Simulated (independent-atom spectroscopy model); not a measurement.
X-ray fluorescence of Mg₃Si₄H₂O₁₂

Material: Mg₃Si₄H₂O₁₂, density 2.695 g/cm³ (from a DFT-relaxed cell). Calculated with the Sherman equation for a thick sample under monochromatic light: primary fluorescence only, ideal detector. Only a fixed set of main lines is modelled (Kα, Kβ; from Sc Lℓ, Lη, Lα, Lβ1-4,6,15, Lγ1-3; from Gd Mα and Mβ, which are rough), and Siegbahn partners within 80 eV are merged at their weighted mean. Lines under 1 keV or 0.3 % are left out.

Conditions: 17.479 keV photons, incidence 60°, take-off 40° from the surface.

```csv
energy (keV),assignment,relative intensity,depth (μm)
1.254,"Mg Kα1,2",16.7,1.5
1.740,"Si Kα1,2",100.0,2.0
1.836,"Si Kβ1,3",3.2,2.4
```

The depth is the 1/e sampling depth of each line in this geometry.

Problem. How do the shares of the listed intensity compare with the atomic fractions?

Solution. Si: 86.1 % of the intensity, 19.0 % of the atoms; Mg: 13.9 % of the intensity, 14.3 % of the atoms. Excitation, fluorescence yield and absorption in the matrix differ from line to line. No peak is listed for H, O (not excited, outside the range or under the cut).
